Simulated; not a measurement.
**Trial inputs on CsI**

All trials start from this input:

```yaml
crystal:
  lattice:
    - [0.0, 3.905081252, 3.905081252]
    - [3.905081252, 0.0, 3.905081252]
    - [3.905081252, 3.905081252, 0.0]
  atoms:
    - { symbol: Cs, position: [0.0, 0.0, 0.0] }
    - { symbol: I, position: [0.5, 0.5, 0.5] }
basis:
  ecutwfc: 420
kpoints:
  mp_grid: { grid: [4, 4, 4] }
hamiltonian:
  xc: pbe
scf:
  occupations: { method: gaussian, width: 0.1 }
output:
  forces: true
  stress: true
  eigenvalues: true
```

Command:

```bash
dft run input.yaml --threads 1 --pin off --max-ram 1331MiB --backend cpu --events-out ev --progress --plain --runs-dir out
```

The run converges in 6 SCF iterations on 8 irreducible k-points: pressure 0.15 GPa, gap on the sampled k-points 3.91 eV.

Settings here are deliberately varied, not converged. Each trial's input is given as a difference from the reference's; energies are extrapolated to zero smearing where there is one, and pressure is positive in compression.

Trial 1 (volume scaled):

```diff
 crystal:
   lattice:
-    - [0.0, 3.905081252, 3.905081252]
-    - [3.905081252, 0.0, 3.905081252]
-    - [3.905081252, 3.905081252, 0.0]
+    - [0.0, 4.2178091335, 4.2178091335]
+    - [4.2178091335, 0.0, 4.2178091335]
+    - [4.2178091335, 4.2178091335, 0.0]
+  symmetry: { detect: true }
 kpoints:
-  mp_grid: { grid: [4, 4, 4] }
+  mp_grid: { grid: [1, 1, 1] }
 scf:
+  mixing: { beta: 0.4, ndim: 12 }
+  convergence: { dr2_threshold: "1e-8 eV" }
+  max_iter: 73
```

The run converges in 7 SCF iterations on 1 irreducible k-point: energy 738 meV per atom above the reference, pressure 1.87 GPa, gap on the sampled k-points 2.89 eV. It warns that the SCF threshold is loose for the stress.

Trial 2:

```diff
 kpoints:
-  mp_grid: { grid: [4, 4, 4] }
+  mp_grid: { kspacing: 0.5 }
 scf:
-  occupations: { method: gaussian, width: 0.1 }
+  occupations: { method: fixed }
+accuracy: medium
+magnetization:
+  spin_polarized: true
```

The run converges in 8 SCF iterations on 4 irreducible k-points: energy 0.97 meV per atom above the reference, pressure 0.16 GPa, gap on the sampled k-points 3.90 eV, cell moment 0.00 μB. It warns that no starting moments were given.

Trial 3:

```diff
 basis:
-  ecutwfc: 420
+  ecutwfc: "11 Ha"
 kpoints:
-  mp_grid: { grid: [4, 4, 4] }
+  mp_grid: { grid: [2, 2, 2] }
 scf:
-  occupations: { method: gaussian, width: 0.1 }
+  occupations: { method: fermi_dirac, width: 0.054 }
```

The run converges in 6 SCF iterations on 3 irreducible k-points: energy 66.8 meV per atom above the reference, pressure 0.32 GPa, gap on the sampled k-points 3.88 eV. It warns that the cutoff lies under the recommended one, 420 eV for these potentials.

Trial 4 (volume scaled):

```diff
 crystal:
   lattice:
-    - [0.0, 3.905081252, 3.905081252]
-    - [3.905081252, 0.0, 3.905081252]
-    - [3.905081252, 3.905081252, 0.0]
+    - [0.0, 4.0674562382, 4.0674562382]
+    - [4.0674562382, 0.0, 4.0674562382]
+    - [4.0674562382, 4.0674562382, 0.0]
 hamiltonian:
-  xc: pbe
+  xc: lda
 scf:
+  eigensolver: { kind: davidson, full_accuracy: true }
+  max_iter: 86
```

The run converges in 6 SCF iterations on 8 irreducible k-points: pressure -1.74 GPa, gap on the sampled k-points 3.32 eV.

Wall time of the runs with 2 atoms in the input: PBE single point (4 runs), 1.8 to 3.5 s each; LDA single point, 5.9 s. They ran on one thread (processor not recorded). The times give a sense of scale, and aren't a controlled comparison. The program was a development build.
